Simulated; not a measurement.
With DFT-PBE with PAW potentials, SiNi$_{2}$ in the hexagonal phase (P6_3/mmc; Si on 2d, Ni on 2c, Ni on 2a) relaxes to a = 3.912 Å, c = 4.991 Å. Its formation energy from the elements is -0.50 eV/atom, with no fitted shifts.

Electronic character: metallic (no gap).

An equation-of-state fit gives a bulk modulus of 201 GPa.

The workflow started from a Materials Project entry (that database holds measured and hypothetical structures alike); the Crystallography Open Database files this formula in space group No. 194, but the cells were not matched. Its standing as an ambient phase is unchecked. The cell was relaxed with PBE under the symmetry of its start; its stability against distortions is not shown here. The run is not spin-polarised. The references are the lowest solids computed at this level, not always the standard phases.

Potentials: the later of the program's two PAW sets.
